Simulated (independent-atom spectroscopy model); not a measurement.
# X-ray reflectivity of Sc / In₂O₃ / GaAs / Al₂O₃

Model calculation of the specular X-ray reflectivity by Parratt recursion with Névot-Croce roughness and Henke factors; no beam divergence or background; θ is the grazing angle of incidence, not 2θ. Photon energy 8047.8 eV; layers from the top.

| layer | density (g/cm³) | thickness (nm) | roughness of its top (nm) |
| --- | --- | --- | --- |
| Sc | 2.56 | 10.9 | 0.47 |
| In₂O₃ | 7.1 | 9.44 | 0.78 |
| GaAs | 5.24 | 13.7 | 0.2 |
| Al₂O₃ | 3.95 | substrate | 0.97 |

```tsv
θ (°)	log₁₀ R
0.08	-0.02
0.11	-0.03
0.14	-0.04
0.17	-0.06
0.2	-0.08
0.23	-0.11
0.26	-0.16
0.29	-0.26
0.32	-0.49
0.35	-0.78
0.38	-0.86
0.41	-0.86
0.44	-0.95
0.47	-1.20
0.5	-1.61
0.53	-2.07
0.56	-2.52
0.59	-3.03
0.62	-3.39
0.65	-3.53
0.68	-3.63
0.71	-3.08
0.74	-2.68
0.77	-2.51
0.8	-2.51
0.83	-2.60
0.86	-2.76
0.89	-3.01
0.92	-3.43
0.95	-4.27
0.98	-4.69
1.01	-4.11
1.04	-4.16
1.07	-4.80
1.1	-5.12
1.13	-4.15
1.16	-3.76
1.19	-3.57
1.22	-3.50
1.25	-3.54
1.28	-3.71
1.31	-4.07
1.34	-4.79
1.37	-6.28
1.4	-4.88
1.43	-4.60
1.46	-4.63
1.49	-4.93
1.52	-5.87
1.55	-5.58
```

The reflectivity stays below one half from 0.32° on. Away from its ends the grid shows 5 minima deeper than 0.02 in log₁₀ R, and log₁₀ R is -5.6 at 1.55°.
